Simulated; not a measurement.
Cd3In3O2 and its competing phases

Theory: DFT PBE, scalar-relativistic, plane waves, PAW. All cells share a 420 eV cutoff and Γ-centred k meshes spaced about 0.3 Å⁻¹ or finer (0.25 for metals, 2π included). No spin polarisation.

The zero of energy is the elements' standard structures at the same level (O₂ as a molecule); no fitted shifts are applied.

Temperature and zero-point effects are left out. In Cd3In3O2 P-3m1 an odd number of electrons in the primitive cell allows no gap without spin; a larger cell or a magnetic state could open one.

The competitors are the elements and 10 reference phases of this chemical system (from databases or known types, among them Cd3In, CdIn, CdIn2O4, CdIn3, CdO, CdO2, In2O, In2O3), relaxed at the same level; other known phases may be missing.

The candidate was reached from: a cell proposed by chemical analogy.

```
Cd In O
1.0
     3.34232    0.00000    0.00000
    -1.67116    2.89454    0.00000
     0.00000    0.00000   17.14184
Cd In O
3 3 2
Direct
  0.33333 0.66667 0.19399
  0.66667 0.33333 0.80601
  0.00000 0.00000 0.50000
  0.00000 0.00000 0.00000
  0.33333 0.66667 0.65622
  0.66667 0.33333 0.34378
  0.33333 0.66667 0.06408
  0.66667 0.33333 0.93592
```

Problem. Where does it stand against these competitors?

Solution. Not stable. Its formation energy is -0.575 eV/atom. The lowest competing mixture at this composition is this:

```csv
phase,space group,source,share of atoms,ΔE_f (eV/atom)
Cd,-,element,0.3750,-0.0060
In,-,element,0.2083,-0.0017
In2O3,Ia-3 (No. 206),Materials Project,0.4167,-1.556
```

The lowest database cells of Cd (-0.0060) and In (-0.0017) lie slightly below the reference, hence the non-zero entries.

The mixture lies at -0.651 eV/atom, and the candidate lies 76 meV/atom above it. The candidate matches no cell in the subsets of the Crystallography Open Database and the Materials Project at hand. It is metastable at best. Phonons aren't part of this comparison.
